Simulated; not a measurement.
### Question
CsGeBr3 (cubic perovskite, Pm-3m) is relaxed with PBE in a plane-wave PAW code. What lattice parameters of the conventional cell result?

### Answer
a = 5.600 Å.

### Question
Is it a metal or does it have a gap at this level?

### Answer
A gap of 0.74 eV, direct.

The first step of the workflow began from a Materials Project structure, measured or hypothetical; the Crystallography Open Database copy checked does not list it. Its standing as an ambient phase is unchecked. The cell was relaxed with PBE under the symmetry of its start; its stability against distortions is not shown here. Scalar-relativistic: spin–orbit coupling is off unless named, which matters more the heavier the elements.

Potentials: the later of the program's two PAW sets.
